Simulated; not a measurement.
ScAu (CsCl type)

```yaml
crystal:
  lattice:
    - [3.31979, 0.00000, 0.00000]
    - [0.00000, 3.31979, 0.00000]
    - [0.00000, 0.00000, 3.31979]
  atoms:
    - { symbol: Sc, position: [0.50000, 0.50000, 0.50000] }
    - { symbol: Au, position: [0.00000, 0.00000, 0.00000] }
```

The slice is a {110} plane (indices of the conventional cell) through the point (0.500, 0.500, 0.500) (fractional), spanned by u = [100] and v = [011] in vectors of this cell: u (3.32 Å) and v (4.69 Å, at 90° to u). It covers one period; positions are fractions (u, v).

These are LDA (plane waves to 420 eV, PAW, scalar-relativistic) values and carry that method's errors. k mesh 14×14×14. Near the nuclei the fields are pseudised (PAW); where an atom keeps semicore shells as valence, they peak there. ScAu is run without spin polarisation. ScAu was relaxed with its symmetry unable to fall. Spin-orbit coupling is left out, though Au is heavy.

Three fields on this plane, each scaled to ten steps between its own extremes (0 low, 9 high; the total valence density on a logarithmic scale, the potential cut 8 eV below its top; x marks points blanked near nuclei; v = 0 in the bottom row):

Map A
```
|xxxxx01310xxxx|
|xxxx1135311xxx|
|xxx414797414xx|
|xx22489998422x|
|11369998999631|
|457999xxx99975|
|78999xxxxx9998|
|7889xxxxxxx988|
|677xxxxxxxxx77|
|677xxxxxxxxx77|
|677xxxxxxxxx77|
|7889xxxxxxx988|
|78999xxxxx9998|
|457999xxx99975|
|11369998999631|
|xx22489998422x|
|xxx414797414xx|
|xxxx1135311xxx|
|xxxxx01310xxxx|
|xxxxx00200xxxx|
```

Map B
```
|xxxxx10001xxxx|
|xxxx4110114xxx|
|xxx632222236xx|
|xx54334443345x|
|33334567654333|
|223579xxx97532|
|22479xxxxx9742|
|2358xxxxxxx853|
|336xxxxxxxxx63|
|346xxxxxxxxx64|
|336xxxxxxxxx63|
|2358xxxxxxx853|
|22479xxxxx9742|
|223579xxx97532|
|33334567654333|
|xx54334443345x|
|xxx632222236xx|
|xxxx4110114xxx|
|xxxxx10001xxxx|
|xxxxx10001xxxx|
```

Map C
```
|xxxxx26762xxxx|
|xxxx0467640xxx|
|xxx025787520xx|
|xx01467776410x|
|22345433345432|
|666520xxx02566|
|88630xxxxx0368|
|9860xxxxxxx068|
|985xxxxxxxxx58|
|984xxxxxxxxx48|
|985xxxxxxxxx58|
|9860xxxxxxx068|
|88630xxxxx0368|
|666520xxx02566|
|22345433345432|
|xx01467776410x|
|xxx025787520xx|
|xxxx0467640xxx|
|xxxxx26762xxxx|
|xxxxx15651xxxx|
```

### Question
Assign the maps to these fields: electron localisation function (ELF); valence electron density; electrostatic potential energy of an electron, from the cell's mean.

### Answer
A is the electron localisation function (ELF); B is the valence electron density; C is the electrostatic potential energy of an electron, from the cell's mean.
